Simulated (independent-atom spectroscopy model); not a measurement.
Calculated: specular X-ray reflectivity by Parratt recursion with Névot-Croce roughness and Henke factors; no beam divergence or background; θ is the grazing angle of incidence, not 2θ. Photon energy 17479.3 eV (λ = 0.7093 Å).

Q: A film of Si lies on MgO (density 3.58 g/cm³, roughness 0.46 nm). What thickness, density and surface roughness give this curve?

```
θ (°)  log₁₀ R
 0.06     0.00
 0.07     0.00
 0.08    -0.01
 0.09    -0.01
  0.1    -0.03
 0.11    -0.07
 0.12    -0.02
 0.13    -0.80
 0.14    -1.76
 0.15    -1.30
 0.16    -1.27
 0.17    -1.52
 0.18    -2.14
 0.19    -5.36
  0.2    -2.37
 0.21    -2.03
 0.22    -2.04
 0.23    -2.29
 0.24    -2.92
 0.25    -4.37
 0.26    -2.91
 0.27    -2.57
 0.28    -2.54
 0.29    -2.74
  0.3    -3.25
 0.31    -4.64
 0.32    -3.49
 0.33    -3.04
 0.34    -2.94
 0.35    -3.06
 0.36    -3.44
 0.37    -4.38
 0.38    -4.13
 0.39    -3.50
  0.4    -3.30
 0.41    -3.33
 0.42    -3.59
 0.43    -4.21
 0.44    -4.91
 0.45    -3.98
 0.46    -3.65
 0.47    -3.59
 0.48    -3.74
 0.49    -4.16
  0.5    -5.11
 0.51    -4.55
 0.52    -4.03
 0.53    -3.87
 0.54    -3.92
 0.55    -4.19
```

A: The curve was made with thickness 30.9 nm, density 2.01 g/cm³ and roughness 0.33 nm. In a fit the fringe spacing fixes the thickness, the fringe contrast the density (the film is lighter than the substrate, whose critical angle can dominate), and the decay at high angle the roughness. Three successive clear minima on this grid, from 0.37° to 0.5°, give λ/(2Δsin θ) ≈ 31 nm without a refraction correction.
